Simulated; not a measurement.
Te$_{2}$Mo (P6_3/mmc), relaxed with PBE+D3(BJ) (plane waves, PAW): a = b = 3.497 Å, c = 13.701 Å, α = β = 90.00°, γ = 120.00°.

- gap (eV): 0.59
- ΔH_f (eV/atom): -0.26

### Question
The same phase is relaxed and computed with r²SCAN in the same code. What are the cell and these values now?

### Answer
a = b = 3.5635 Å, c = 14.7376 Å, α = β = 90.00°, γ = 120.00°.

- gap (eV) = 1.05
- ΔH_f (eV/atom) = -0.30

Weakly bound layers, chains or molecules computed without a dispersion correction, so cells and soft constants are ill determined: Te2Mo, P6_3/mmc (Te on 4f, Mo on 2c) with r²SCAN. All cells were relaxed under the symmetry of their starts (and spin orders); stability against distortions was not tested throughout. Rows with no word on spin ran without spin polarisation. Spin–orbit coupling is left out wherever it is not named.

Potentials: the later of the program's two PAW sets.

The program is a plane-wave DFT code.

Formation energies count from the lowest solids of the elements computed at the same level, not from gases.
